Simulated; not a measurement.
A distorted cell of CaF₂ (fluorite):

```
CaF2
1.0
    0.00000     2.75548     2.75548
    2.75548     0.00000     2.75548
    2.75548     2.75548     0.00000
Ca F
1 2
Direct
  0.00929   0.00929   0.99071
  0.73476   0.73476   0.76524
  0.24565   0.24565   0.25435
```

These are PBE (plane waves to 420 eV, PAW, scalar-relativistic) values and carry that method's errors. k mesh 7×7×7 (Γ-centred), Fermi-Dirac smearing 0.05 eV. Stress and pressure are positive under compression. CaF2 was relaxed with its symmetry unable to fall. The relaxation of CaF2 began in Pca2_1 and ended in undistorted fluorite (Fm-3m); the atoms were then displaced with the cell held fixed.

Question: Give the stress tensor in GPa and the pressure.

Answer: 
```
   0.49    -0.48     0.00
  -0.48     0.49     0.00
   0.00     0.00     0.40
```
The pressure, a third of the trace, is 0.46 GPa.

(A displaced cell: forces are minus the slopes of the energy, force constants its curvatures, and phonons follow from these.)
